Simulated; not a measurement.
# TlIn2: course of a relaxation

Theory: DFT PBEsol, scalar-relativistic, plane waves, PAW. (420 eV cutoff, 8×6×6 k-mesh, Gaussian smearing of 0.10 eV, no spin polarisation)

What was changed: 2 of 6 In sites taken by Tl, cell and atoms relaxed.

Spin–orbit coupling is left out, which can shift energies with elements as heavy as these.

Command:

```bash
dft run input.yaml --threads 1 --pin off --max-ram 2560MiB --backend cpu --events-out ev --progress --plain --runs-dir out
```

Input:

```yaml
crystal:
  lattice:
    - [0.0, 0.0, -5.3904566309]
    - [-5.0718982872, -2.9282618414, 0.0]
    - [0.0, 5.8565236828, 0.0]
  atoms:
    - { symbol: Tl, position: [0.75, 0.6666666667, 0.6666666667] }
    - { symbol: In, position: [0.75, 1.0, 0.3333333333] }
    - { symbol: Tl, position: [0.75, 0.3333333333, 0.0] }
    - { symbol: In, position: [0.25, 0.3333333333, 0.3333333333] }
    - { symbol: In, position: [0.25, 0.6666666667, 1.0] }
    - { symbol: In, position: [0.25, 1.0, 0.6666666667] }
basis:
  ecutwfc: 420
kpoints:
  mp_grid: { grid: [8, 6, 6] }
hamiltonian:
  xc: pbesol
scf:
  occupations: { method: gaussian, width: 0.1 }
output:
  forces: true
  stress: true
  eigenvalues: true
relax:
  adjacent_minimum: "off"
  f_tol: 0.015
  max_steps: 60
  cell: { stress_tol: 0.15 }
```

F is the free energy. Steps run on the plane waves of an earlier cell, but the last one, and at times one on the way, on a freshly chosen basis, so a repeated geometry can differ a little in energy.

At steps 4, 6 the energy rises: a step can overshoot before the optimiser corrects it.

Steps:

| step | F − F(1) (eV) | largest force component (eV/Å) | V (Å³/atom) | P (GPa) |
| --- | --- | --- | --- | --- |
| 1 | 0.0000 | 0.090 | 26.686 | 0.16 |
| 2 | -0.0061 | 0.023 | 26.799 | -0.01 |
| 3 | -0.0101 | 0.023 | 26.821 | -0.03 |
| 4 | 0.0491 | 0.175 | 26.867 | 0.36 |
| 5 | -0.0177 | 0.026 | 26.852 | -0.06 |
| 6 | -0.0041 | 0.066 | 26.838 | 0.15 |
| 7 | -0.0211 | 0.011 | 26.852 | -0.02 |
| 8 | -0.0214 | 0.011 | 26.852 | -0.02 |

Relaxed structure:

```xyz
6
Lattice="0.0000 0.0000 -5.2451 -5.1576 -2.9777 0.0000 0.0000 5.9555 0.0000" Properties=species:S:1:pos:R:3 pbc="T T T"
Tl   -3.4384    1.9852   -3.9338
In   -5.1576   -0.9926   -3.9338
Tl   -1.7192   -0.9926   -3.9338
In   -1.6958    1.0061   -1.3113
In   -3.4618    3.9838   -1.3113
In   -5.1576    0.9656   -1.3113
```

It takes space group P-62m (No. 189, hexagonal). The conventional cell has a = 5.955 Å, b = 5.955 Å, c = 5.245 Å, α = 90.00°, β = 90.00°, γ = 120.00°. Around Tl (site symmetry -6) lie 9 In at 3.30 to 3.44 Å and 3 Tl at 3.44 Å. Around In (site symmetry -62m) lie 6 In at 3.27 Å and 6 Tl at 3.44 Å. In (site symmetry m2m) is surrounded by 8 In at 3.27 to 3.46 Å and 4 Tl at 3.30 Å.

The run converged. Time: 2.9 min on 1 thread of Arm Neoverse V2, with other jobs on the host, peak memory 0.49 GiB.